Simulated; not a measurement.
Ca3SbN (anti-perovskite, Pm-3m) at seven volumes, the unnamed program at the PBEsol level (PAW), scaled uniformly. One row is withheld.

```csv
V (Å³/atom),P (GPa),gap on the k-mesh (eV)
20.167,?,?
20.832,4.39,0.21
21.497,2.02,0.27
22.162,0.00,0.33
22.826,-1.73,0.38
23.491,-3.22,0.43
24.156,-4.49,0.47
```

Task: Fit the shown pressures and predict the withheld one.

Result: P = (3/2)B₀(x^(7/2) − x^(5/2))[1 + (3/4)(B′ − 4)(x − 1)] with x = (V₀/V)^(2/3). Least squares on the six rows gives V₀ = 22.161 Å³/atom, B₀ = 62.3 GPa, B′ = 4.17. At V = 20.167, x = 1.0649 and P = 7.15 GPa. The run itself gave 7.15 GPa.

Task: Do the same for the gap.

Result: A parabola in y = ln(V/V₀) gives E_g = 0.33 + (1.8)y + (-2)y² eV; at y = -0.0943 that is 0.14 eV. The run gave 0.14 eV.

The workflow started from a Materials Project entry (that database holds measured and hypothetical structures alike); the Crystallography Open Database copy checked does not list it. Whether it is the stable phase at ambient conditions was not checked. The PBEsol relaxation kept the symmetry of its start; whether a distortion lowers the energy is not shown. Scalar-relativistic: spin–orbit coupling is off unless named, which matters more the heavier the elements.

Potentials: the later of the program's two PAW sets.
